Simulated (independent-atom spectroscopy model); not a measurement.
Model calculation of the refractive index n = 1 − δ + i β from Henke atomic scattering factors, independent atoms; the tables cover 30 eV to 30 keV.

The intended calculation: LaGe₂, density 6.445 g/cm³, photon energy 676.8 eV.

Q: The run returned δ = 1.450e+00 and β = 3.957e-01. What was wrong with the input?

A: The density was typed in kg/m³, 1000 times too large, and δ and β scale with it. The sound input gives δ = 1.450e-03 and β = 3.957e-04. The typed input was:

```yaml
formula: LaGe2
density: 6445   # g/cm3
photon_energy: 676.8   # eV
```
